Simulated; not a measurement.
Input:

Nb2O5:
```yaml
crystal:
  lattice:
    - [6.39280, 2.44336, 0.00000]
    - [-6.39280, 2.44336, 0.00000]
    - [-1.37768, 0.00000, 5.37896]
  atoms:
    - { symbol: Nb, position: [0.10079, 0.38205, 0.24566] }
    - { symbol: Nb, position: [0.89921, 0.61795, 0.75434] }
    - { symbol: Nb, position: [0.38205, 0.10079, 0.25434] }
    - { symbol: Nb, position: [0.61795, 0.89921, 0.74566] }
    - { symbol: O, position: [0.13524, 0.72397, 0.12798] }
    - { symbol: O, position: [0.86476, 0.27603, 0.87202] }
    - { symbol: O, position: [0.72397, 0.13524, 0.37202] }
    - { symbol: O, position: [0.27603, 0.86476, 0.62798] }
    - { symbol: O, position: [0.89421, 0.89421, 0.75000] }
    - { symbol: O, position: [0.10579, 0.10579, 0.25000] }
    - { symbol: O, position: [0.55862, 0.33725, 0.97653] }
    - { symbol: O, position: [0.44138, 0.66275, 0.02347] }
    - { symbol: O, position: [0.33725, 0.55862, 0.52347] }
    - { symbol: O, position: [0.66275, 0.44138, 0.47653] }
```

This is the PBEsol-relaxed structure. x, y and z are the axes in which the lattice vectors are written.

Problem. All from DFT-PBEsol with PAW potentials, unless another level is named. Predict the HSE06 gap on the PBEsol cell.

Solution. 4.04 eV.

Problem. And the hole effective mass with spin–orbit coupling?

Solution. 1.9, 4.6, 5.1 mₑ (principal values).

Problem. Give the gap with spin–orbit coupling.

Solution. 2.60 eV.

Problem. And the valence-band maximum?

Solution. off the standard path, at k = (-0.104, 0.104, 0.052) in fractions of the reciprocal vectors.

Space group C2/c. The workflow started from a Materials Project entry (that database holds measured and hypothetical structures alike); the Crystallography Open Database files this formula in space group No. 15, but the cells were not matched. Whether it is the stable phase at ambient conditions was not checked. The PBEsol relaxation kept the symmetry of its start; whether a distortion lowers the energy is not shown. No spin polarisation was allowed. Spin–orbit coupling is left out wherever it is not named.

Potentials: the earlier of the program's two PAW sets. The files were generated under PBE; for other functionals the program regenerates the frozen cores, and for LDA and PBEsol the local potential too.
